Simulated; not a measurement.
Screening note. The energy that a pulse needs to warm a small volume, and the thermal time constant, scale with heat capacity per volume.

MgO serves as the reference. A cube of 10 nm edge is warmed by 50 K from 300 K, with the heat capacity held at its 300 K value. All rows have a gap.

Where the numbers come from: C_V, highest phonon, zero-point energy, vibrational entropy: PBE, harmonic phonons over the whole zone; volume per atom: PBE, relaxed cell. The D3 dispersion term is added in values of the rows CdI2.

Runs started from generated or typed cells of the structure named: AlN; NaCl. MgO started from a generated cinnabar-type cell and relaxed to rock salt. Not checked to be the ambient phase: SiC (P6₃mc, hP16). Over 15 meV/atom above the lowest phase of their formula at hand: AlN (24 meV/atom, r²SCAN). Spin–orbit coupling is left out unless named.

Working rules: share of the Dulong–Petit value = C_V/24.94; C per volume = C_V/(0.6022 V); energy = C per volume × edge³ × ΔT, with 1 nm³ = 10⁻²¹ cm³.

| crystal | C_V at 300 K (J/(K·mol of atoms)) | V (Å³/atom) | highest phonon (cm⁻¹) | zero-point energy (meV/atom) | vibrational entropy at 300 K (J/(K·mol of atoms)) | share of 3R (%) | C per volume (J/(K·cm³)) | energy (fJ) |
|---|---|---|---|---|---|---|---|---|
| SiC (P6₃mc, hP16) | 13.8 | 10.50 | 943 | 108 | 8.7 | 55 | 2.182 | 0.11 |
| AlN (zinc blende) | 15.5 | 10.67 | 868 | 95 | 10.6 | 62 | 2.412 | 0.12 |
| CdI2 (CdI2 type) | 24.6 | 35.46 | 147 | 14 | 52.5 | 99 | 1.958 | 0.098 |
| MgO (rock salt), reference | 19.0 | 9.62 | 678 | 70 | 14.7 | 76 | 3.280 | 0.16 |
| NaCl (rock salt) | 24.0 | 23.09 | 246 | 25 | 37.4 | 96 | 1.726 | 0.086 |

Question: A slip was made in one value of «C per volume (J/(K·cm³))» and carried on. Locate it and redo the row.

Answer: The row of CdI2 shows 1.958. From its own inputs, heat capacity per volume: 24.6/(0.6022 × 35.46) = 1.152 J/(K·cm³). Carried on: energy: 1.152 × 10³ × 50 × 10⁻⁶ = 0.058 fJ. The other rows agree with the rules.

With the correction: By heat capacity per volume (lowest first): CdI2 (1.152 ± 0.062), NaCl (1.726 ± 0.093), SiC (P6₃mc, hP16) (2.182 ± 0.12), AlN (2.412 ± 0.13), MgO (3.280 ± 0.18). The ± follows from allowances picked for this note (C_V 2 %, volume per atom 4 %, 3 % for the model), carried to first order and added in quadrature; ≈ joins neighbours closer than their two ± added in quadrature. On this figure 4 of 4 candidates do clearly better than the reference.

Constant-volume harmonic values; C_P is higher, by little in stiff crystals and by several percent in soft ones. Where several phases of a formula are at hand, those over 0.1 eV/atom above the lowest were not drawn (by r²SCAN where it compared them, else by the largest value; a layered or molecular lowest phase counts only with a dispersion term); other phases could lie lower still. Rows were sampled with a lean to familiar crystals, related or not, whatever their agreement with measurement; tables with many equal figures were not kept. Limits of the draw: crystals with a gap; no unfamiliar magnets, and cubic perovskites only if shown or known to be stable. As a rule kept out of such tables: 4f compounds, open-shell compounds run without a Hubbard term, cells found unstable in the tests at hand, cells close to a higher symmetry, and runs set to a pressure or over 12 % in volume from the crystal's fullest run.
